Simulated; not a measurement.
Rigid (100) slab of HfN, space group Fm-3m (No. 225):

```
CELL_PARAMETERS angstrom
3.18308 0.00000 0.00000
0.00000 3.18308 0.00000
0.00000 0.00000 23.75233
ATOMIC_POSITIONS crystal
Hf 0.50000 0.50000 0.35786
N 0.00000 0.00000 0.35786
Hf 0.00000 0.00000 0.45262
N 0.50000 0.50000 0.45262
Hf 0.50000 0.50000 0.54722
N 0.00000 0.00000 0.54840
Hf 0.00000 0.00000 0.63835
N 0.50000 0.50000 0.64509
```

Method: DFT PBEsol, scalar-relativistic, plane waves, PAW. Settings: cutoff 420 eV, Γ-centred mesh 9×9×1 on the computed 9-atom cell, Gaussian smearing of 0.10 eV; no spin polarisation. A dipole correction removes the field between periodic images along c.

An adatom of F is held over the places (i/6, j/6) of the 1×1 surface cell, counted from the highest atom (N), and only its height relaxes; one adatom per 10.1 Å².

Heights over the highest slab atom in Å:

```
i j=0   j=1   j=2   j=3   j=4   j=5
0  1.95  1.86  1.66  1.52  1.66  1.86
1  1.86  1.79  1.64  1.57  1.64  1.79
2  1.66  1.64  1.65  1.68  1.65  1.64
3  1.52  1.57  1.68  1.73  1.68  1.57
4  1.66  1.64  1.65  1.68  1.65  1.64
5  1.86  1.79  1.64  1.57  1.64  1.79
```

**Question.** Among these places, where is the adatom most and least stable, and how far apart in energy?

**Answer.** Lowest at (i, j) = (3, 3); highest at (0, 0), 2.84 eV above. All energies in eV:

```csv
i,j=0,j=1,j=2,j=3,j=4,j=5
0,2.84,2.49,1.58,0.94,1.58,2.49
1,2.49,2.10,1.17,0.64,1.17,2.10
2,1.58,1.17,0.44,0.17,0.44,1.17
3,0.94,0.64,0.17,0.00,0.17,0.64
4,1.58,1.17,0.44,0.17,0.44,1.17
5,2.49,2.10,1.17,0.64,1.17,2.10
```

Spin–orbit coupling is left out, which can shift energies with elements as heavy as these. Spin polarisation was left out, and a magnetic state may lie lower.

Wall time of the runs, where recorded: PBEsol cell relaxation (2 atoms), 10 s; PBEsol relaxation (11 runs, 8 to 9 atoms), 97 s to 4.3 min each. They ran on 2 threads of various Arm Neoverse and Intel Xeon processors. Launch command: `dft run input.yaml --threads 2 --pin off --max-ram 5120MiB --backend cpu --events-out ev --progress --plain --runs-dir out`. Each time covers all that its run computed. The hosts were shared with other jobs. The program was a development build.
